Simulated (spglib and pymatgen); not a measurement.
A powder of K$_{2}$PtCl$_{4}$ is tetragonal.

Simulated powder pattern, Cu Kα1, λ = 1.54056 Å (kinematic, ideal powder, no thermal factors, no anomalous dispersion; the 18 strongest lines at most, above 1 %, up to 2θ = 90°):

```tsv
2θ (°)	I/Imax (%)
12.61	100
17.87	12
21.41	24
24.92	43
28.02	57
28.43	23
35.86	25
36.19	31
42.43	15
43.62	9.3
45.59	8.6
46.38	27
46.65	10
51.87	15
52.11	10
52.89	8.5
57.93	15
58.60	8.1
```

Question: Index the lines and give the lattice centring and cell parameters.

Answer: Centring P, a = b = 7.0146 Å, c = 4.1466 Å, α = β = γ = 90.00°. Lines: 12.61° (100), 17.87° (110), 21.41° (001), 24.92° (101), 28.02° (111), 28.43° (210), 35.86° (211), 36.19° (220), 42.43° (221), 43.62° (002), 45.59° (102), 46.38° (311), 46.65° (320), 51.87° (321), 52.11° (400), 52.89° (212), 57.93° (222), 58.60° (411). The structure behind the pattern has space group P4/mmm (No. 123); the lines alone need not fix it.

Structure: Materials Project mp-22934, relaxed with DFT. (spglib and pymatgen; tolerance 0.01 Å.)
